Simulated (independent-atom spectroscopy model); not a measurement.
Calculated thin-foil intensities (RBEB ionisation, xraylib yields and rates) for an ideal detector. Only a fixed set of main lines is modelled (Kα, Kβ; from Sc Lℓ, Lη, Lα, Lβ1-4,6,15, Lγ1-3; from Gd Mα and Mβ, which are rough), and Siegbahn partners within 80 eV are merged at their weighted mean. Lines under 0.5 % are left out. Conditions: 80 keV beam, spectrum up to 10 keV.

Q: Every element of the compound shows at least one peak. Which elements are present, and in what ratio?

```csv
energy (keV),relative intensity
0.811,3.5
0.831,0.82
0.930,56.1
0.949,14.4
1.022,2.8
2.307,100.0
2.464,6.2
2.767,0.99
3.045,0.94
3.133,26.5
3.317,10.2
3.389,2.6
3.443,25.1
3.528,2.7
3.663,10.6
3.718,1.1
3.734,4.4
3.905,3.0
4.132,1.3
4.376,0.86
8.041,43.7
8.905,5.9
```

In this model the signal per atom, relative to the largest, is 1.00 for the peak at 0.930, 0.891 for the peak at 2.307, 0.944 for the peak at 3.133, 0.893 for the peak at 3.443.

A: CdCu₂SnS₄. Assignments: 0.811 Cu Lℓ, 0.831 Cu Lη, 0.930 Cu Lα1,2, 0.949 Cu Lβ1, 1.022 Cu Lβ3,4, 2.307 S Kα1,2, 2.464 S Kβ1,3, 2.767 Cd Lℓ, 3.045 Sn Lℓ, 3.133 Cd Lα1,2, 3.317 Cd Lβ1, 3.389 Cd Lβ3,4, 3.443 Sn Lα1,2, 3.528 Cd Lβ2,15, 3.663 Sn Lβ1, 3.718 Cd Lγ1, 3.734 Sn Lβ3,4, 3.905 Sn Lβ2,15, 4.132 Sn Lγ1, 4.376 Sn Lγ2,3, 8.041 Cu Kα1,2, 8.905 Cu Kβ1,3. Intensity over signal per atom gives Cu 56.1/1.00 ≈ 56, S 100.0/0.891 ≈ 110, Cd 26.5/0.944 ≈ 28, Sn 25.1/0.893 ≈ 28, in the ratio 2 : 4 : 1 : 1.
